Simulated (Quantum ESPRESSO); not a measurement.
## Band energies of Sn$_{2}$SeS

```xyz
8
Lattice="4.0946 0.0000 0.0000 0.0000 4.3240 0.0000 0.0000 0.0000 11.3610" Properties=species:S:1:pos:R:3 pbc="T T T"
S      2.0473     3.1572     7.3632
S      2.0473     1.1669     1.6827
Se     0.0000     3.3255     4.0656
Se     0.0000     0.9985     9.7461
Sn     0.0000     0.5633     7.0016
Sn     0.0000     3.7607     1.3211
Sn     2.0473     1.4233     4.2916
Sn     2.0473     2.9007     9.9721
```

PBEsol (pw.x of Quantum ESPRESSO, ONCV potentials, no spin-orbit coupling); path ΓXSYΓZURTZ,YT,UX,SR; energies in eV from the valence-band maximum.

```csv
k (1/Å),point,band 46,band 47,band 48,band 49,band 50,band 51,band 52,band 53
0.00,Γ,-2.02,-1.82,-1.45,-0.71,-0.68,0.60,2.69,2.84
0.38,,-1.87,-1.60,-0.91,-0.82,-0.28,1.00,1.08,2.42
0.77,X,-1.88,-1.07,-0.99,-0.92,-0.50,0.73,1.24,1.38
1.25,,-2.68,-2.55,-2.52,-1.56,-1.08,1.80,1.80,3.24
1.49,S,-3.25,-2.47,-2.44,-1.85,-1.37,2.47,2.73,2.77
1.69,,-2.80,-2.42,-2.41,-1.61,-1.25,1.86,2.14,3.36
2.07,,-1.73,-0.80,-0.71,-0.65,-0.56,0.96,1.16,1.58
2.26,Y,-1.64,-1.01,-0.79,-0.51,0.00,1.21,1.29,1.53
2.44,,-1.66,-1.28,-0.79,-0.20,-0.18,0.87,1.27,1.58
2.99,Γ,-2.02,-1.82,-1.45,-0.71,-0.68,0.60,2.69,2.84
2.99,Z,-2.26,-2.08,-2.08,-0.71,-0.71,2.43,2.43,2.74
3.18,,-2.20,-1.90,-1.90,-0.69,-0.69,2.49,2.49,2.80
3.56,,-2.02,-1.50,-1.50,-0.48,-0.48,0.97,0.97,1.96
3.75,U,-2.12,-1.16,-1.16,-0.79,-0.79,1.21,1.21,1.63
3.94,,-2.38,-1.23,-1.23,-1.10,-1.10,1.51,1.51,1.54
4.30,,-3.50,-1.85,-1.85,-1.64,-1.64,2.46,2.46,2.53
4.48,R,-3.86,-1.84,-1.84,-1.60,-1.60,2.40,2.40,2.42
4.63,,-3.45,-1.90,-1.90,-1.59,-1.59,2.22,2.22,2.80
5.10,,-2.13,-0.76,-0.76,-0.58,-0.58,1.45,1.45,1.69
5.25,T,-1.80,-0.71,-0.71,-0.13,-0.13,1.19,1.19,1.62
5.39,,-1.78,-0.95,-0.95,-0.18,-0.18,1.23,1.23,1.80
5.68,,-1.94,-1.47,-1.47,-0.79,-0.79,2.03,2.03,2.91
5.98,Z,-2.26,-2.08,-2.08,-0.71,-0.71,2.43,2.43,2.74
5.98,Y,-1.64,-1.01,-0.79,-0.51,0.00,1.21,1.29,1.53
6.25,T,-1.80,-0.71,-0.71,-0.13,-0.13,1.19,1.19,1.62
6.25,U,-2.12,-1.16,-1.16,-0.79,-0.79,1.21,1.21,1.63
6.39,,-2.04,-1.09,-1.06,-0.97,-0.60,0.88,1.39,1.42
6.53,X,-1.88,-1.07,-0.99,-0.92,-0.50,0.73,1.24,1.38
6.53,S,-3.25,-2.47,-2.44,-1.85,-1.37,2.47,2.73,2.77
6.80,R,-3.86,-1.84,-1.84,-1.60,-1.60,2.40,2.40,2.42
```

The PBEsol gap is indirect, 0.60 eV, from Y to Γ; the smallest direct gap is 0.96 eV.

Spin-orbit splittings are left out.

Geometry relaxed with PBE+D3(BJ).

The structure is a Materials Project entry; no match was found in the copy of COD used, and its stability was not checked.

Letters of k points follow the standard setting of the lattice, whose axes may be ordered differently from the printed cell.
